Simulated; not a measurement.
Input:

Input:
```yaml
crystal:
  lattice:
    - [2.5948528854, 1.4981390119, 4.6722002463]
    - [-2.5948528854, 1.4981390119, 4.6722002463]
    - [0.0, -2.9962780238, 4.6722002463]
  atoms:
    - { symbol: Li, position: [0.7193227567, 0.7193227567, 0.7193227567] }
    - { symbol: Li, position: [0.2193227567, 0.2193227567, 0.2193227567] }
    - { symbol: Nb, position: [0.0004353895, 0.0004353895, 0.0004353895] }
    - { symbol: Nb, position: [0.5004353895, 0.5004353895, 0.5004353895] }
    - { symbol: O, position: [0.6428215259, 0.8905186667, 0.2798016612] }
    - { symbol: O, position: [0.8905186667, 0.2798016612, 0.6428215259] }
    - { symbol: O, position: [0.2798016612, 0.6428215259, 0.8905186667] }
    - { symbol: O, position: [0.1428215259, 0.7798016612, 0.3905186667] }
    - { symbol: O, position: [0.3905186667, 0.1428215259, 0.7798016612] }
    - { symbol: O, position: [0.7798016612, 0.3905186667, 0.1428215259] }
kpoints:
  mp_grid: { grid: [7, 7, 7] }
  band_path:
    path:
      - [[0.0, 0.0, 0.0], [0.5, 0.5, 0.5], [0.7647892344, 0.2352107656, 0.5]]  # Γ-T-H_2
      - [[0.5, -0.2352107656, 0.2352107656], [0.5, 0.0, 0.0], [0.0, 0.0, 0.0], [0.3676053828, -0.3676053828, 0.0]]  # H_0-L-Γ-S_0
      - [[0.6323946172, 0.0, 0.3676053828], [0.5, 0.0, 0.5], [0.0, 0.0, 0.0]]  # S_2-F-Γ
      - [VBM, CBM]
    npoints: 16
basis: { xc_grid: 2 }
hamiltonian:
  xc: pbe
  pseudopotentials: { paw: { folder: ./paw }, kind: paw }
scf:
  n_extra_bands: 20
  convergence: { dr2_threshold: 0.0000000001 }
  occupations: { method: fixed }
checkpoint: { write: static.run }
output:
  forces: true
  stress: true
  eigenvalues: true
  cutoff_correction: 700 eV
  dos:
    e_range: [-15.0, 12.0]
    de: 0.05
    nscf_kmesh: { grid: [10, 10, 10] }
    projected: { site_lists: { cell: [Li, Nb, O] } }
```

Output (shortened):

```
Pseudopotential: Li, paw, valence charge 3
Pseudopotential: Nb, paw, valence charge 13
Pseudopotential: O, paw, valence charge 6
Functional definition: PBE
Crystal: 10 atoms, lattice volume = 108.978 Å³
Basis set: ecut = 420 eV, 2139 PW (Γ), exchange–correlation on 80×80×80 points (8 copies of the dense FFT grid, shifted against one another)
Bands: 54, of which v1, the nominal top of the filled ones, is band 34 counted from 1 (33 counted from 0)
Symmetry: 6 space group operations
Space group: R3c (ITA 161), of the structure as read, at distance tolerance 4.8e-5 Å
k-points: 44 of 343 (time reversal used)
SCF iter   1: F=—  HF=-12931.212181 eV  |F-HF|=—  |Δ(HF+E_count)|=         —  Δρ=9.19e-2  dr2=9.70e0  ethr=3.10e-3  ⟨swp⟩=4.0  Hψ=8305  notcnv=0  defer=636
preconditioner: auto → Resta (q_TF=auto, 2.522 Å⁻¹)
SCF iter   2: F=—  HF=-12929.686698 eV  |F-HF|=—  |Δ(HF+E_count)|=    1.53e0  Δρ=5.05e-2  dr2=1.33e0  ethr=3.10e-3  ⟨swp⟩=2.0  Hψ=4101  notcnv=0  defer=611
SCF iter   3: F=—  HF=-12929.536122 eV  |F-HF|=—  |Δ(HF+E_count)|=   1.51e-1  Δρ=2.23e-2  dr2=3.43e-1  ethr=1.96e-3  ⟨swp⟩=2.0  Hψ=2716  notcnv=0  defer=725
SCF iter   4: F=—  HF=-12929.559598 eV  |F-HF|=—  |Δ(HF+E_count)|=   2.35e-2  Δρ=5.79e-3  dr2=2.47e-2  ethr=5.05e-4  ⟨swp⟩=2.2  Hψ=2638  notcnv=0  defer=790
SCF iter   5: F=—  HF=-12929.566755 eV  |F-HF|=—  |Δ(HF+E_count)|=   7.16e-3  Δρ=1.12e-3  dr2=1.32e-3  ethr=3.64e-5  ⟨swp⟩=2.9  Hψ=3326  notcnv=0  defer=791
SCF iter   6: F=—  HF=-12929.567871 eV  |F-HF|=—  |Δ(HF+E_count)|=   1.12e-3  Δρ=2.91e-4  dr2=1.37e-4  ethr=1.95e-6  ⟨swp⟩=2.0  Hψ=2633  notcnv=0  defer=791
SCF iter   7: F=—  HF=-12929.567905 eV  |F-HF|=—  |Δ(HF+E_count)|=   3.40e-5  Δρ=5.00e-5  dr2=3.78e-6  ethr=2.01e-7  ⟨swp⟩=2.2  Hψ=2744  notcnv=0  defer=610
SCF iter   8: F=—  HF=-12929.567908 eV  |F-HF|=—  |Δ(HF+E_count)|=   3.13e-6  Δρ=9.70e-6  dr2=1.22e-7  ethr=5.56e-9  ⟨swp⟩=2.0  Hψ=3109  notcnv=0  defer=607
SCF iter  11: F=-12929.567908 eV  HF=-12929.567908 eV  |F-HF|=7.28e-12  |Δ(HF+E_count)|=  2.27e-10  Δρ=1.18e-7  dr2=1.28e-11  ethr=1.00e-12  ⟨swp⟩=11.3  Hψ=12623  notcnv=0
SCF 1 converged in 11 iterations: F = -12929.567908 eV  dr2 = 1.28e-11
NSCF: frozen V_eff on 32 k-points
NSCF: frozen V_eff on 32 k-points
NSCF: frozen V_eff on 32 k-points
NSCF: frozen V_eff on 32 k-points
NSCF: frozen V_eff on 32 k-points
NSCF: frozen V_eff on 17 k-points
NSCF: frozen V_eff on 2 k-points
NSCF: frozen V_eff on 30 k-points
NSCF: frozen V_eff on 8 k-points
NSCF: frozen V_eff on 23 k-points
NSCF: frozen V_eff on 17 k-points
NSCF: frozen V_eff on 14 k-points
NSCF: frozen V_eff on 4 k-points
NSCF: frozen V_eff on 14 k-points
NSCF: frozen V_eff on 2 k-points
NSCF: frozen V_eff on 132 k-points
NSCF: frozen V_eff on 116 k-points
SCF converged after 11 iterations
Free energy (F): -12929.567908 eV
Harris-Foulkes:  -12929.567908 eV  (|F-HF|=7.28e-12)
Internal energy: -12929.567908 eV  (E = F + TS)
E sigma→0 (E₀):  -12929.567908 eV
Estimated correction to a cutoff of 700 eV: -0.021363 eV
Fermi energy:    6.905816 eV
--- Per-component energies (eV) ---
  E_band       = -545.743994
  E_kinetic    = 1789.350112
  E_local      = -4253.432106  (includes V_loc(G=0)·N_el)
  E_nonlocal   = 452.918272
  E_hartree    = 1482.519706
  E_xc         = -780.755840
  E_vxc        = -974.462172  (∫ρ·V_xc dr)
  E_paw        = -7184.544375  (= ΣΔE_a)
  E_vpaw       = -525.162756  (= ΣTr[D̂ρ^β])
  E_aug_tail   = 0.005222  (compensation charges beyond the density's cutoff)
  E_ewald      = -4435.628899
  E_smearing   =  0.000000  (= −TS)
  E_closure    = 0.000000  (closes the sum)
  Σ components = -12929.567908   (vs F -12929.567908, Δ=0.00e0)
  [band-id]    e_kinetic+e_local+e_nonlocal+2·e_hartree+e_vxc+e_vpaw+e_augmentation_tail = -545.744015   (vs E_band -545.743994, Δ=-2.16e-5)
--- Forces (eV/Å), atoms counted from 1 ---
  atom   1  Li     0.00000000     0.00000000    -0.00090104
  atom   2  Li     0.00000000     0.00000000    -0.00090104
  atom   3  Nb     0.00000000     0.00000000     0.00030523
  atom   4  Nb     0.00000000     0.00000000     0.00030523
  atom   5  O      0.00092483    -0.00070014     0.00019886
  atom   6  O     -0.00106875    -0.00045085     0.00019886
  atom   7  O      0.00014392     0.00115099     0.00019886
  atom   8  O     -0.00014392     0.00115099     0.00019886
  atom   9  O     -0.00092483    -0.00070014     0.00019886
  atom  10  O      0.00106875    -0.00045085     0.00019886
  max |Σ_I F_I| component: 1.56e-6 eV/Å
--- Stress (GPa, compression-positive) ---
        0.004577       0.000000       0.000000
        0.000000       0.004577       0.000000
        0.000000       0.000000      -0.002726
  P = ⅓ Tr σ = 0.0021 GPa (0.021 kbar)
--- Band table (eV; the first three rows and the last of 44) ---
  k-point 0: bands = ["-47.2787", "-47.2661", "-35.7455", "-35.7432", "-23.5712", "-23.5712", "-23.4886", "-23.4297", "-23.4297", "-23.3214", "-9.9544", "-9.2998", "-9.2998", "-8.4832", "-8.2802", "-8.2802", "2.6124", "2.6124", "2.7940", "2.8745", "2.8745", …
  k-point 1: bands = ["-47.2780", "-47.2667", "-35.7454", "-35.7433", "-23.5654", "-23.5646", "-23.4802", "-23.4378", "-23.4371", "-23.3297", "-9.8785", "-9.2591", "-9.2575", "-8.5327", "-8.3545", "-8.3390", "2.5418", "2.6216", "2.9229", "3.0409", "3.0806", …
  k-point 2: bands = ["-47.2763", "-47.2684", "-35.7451", "-35.7437", "-23.5483", "-23.5458", "-23.4597", "-23.4581", "-23.4562", "-23.3527", "-9.6647", "-9.1455", "-9.1385", "-8.6877", "-8.5421", "-8.4966", "2.5936", "2.7523", "3.1318", "3.4056", "3.5267", …
  k-point 43: bands = ["-47.2727", "-47.2720", "-35.7444", "-35.7443", "-23.5394", "-23.5210", "-23.4891", "-23.4825", "-23.4024", "-23.3876", "-9.3574", "-9.2532", "-8.8940", "-8.8615", "-8.7517", "-8.6276", "3.0347", "3.3116", "3.3457", "3.5464", "3.6835", …
```

Cost: around 110 core-seconds (rough) on shared cores.

The PBE relaxation kept the symmetry of its start. No spin polarisation was allowed. Spin–orbit coupling is left out wherever it is not named.

Potentials: the earlier of the program's two PAW sets.

The program is a plane-wave DFT code.
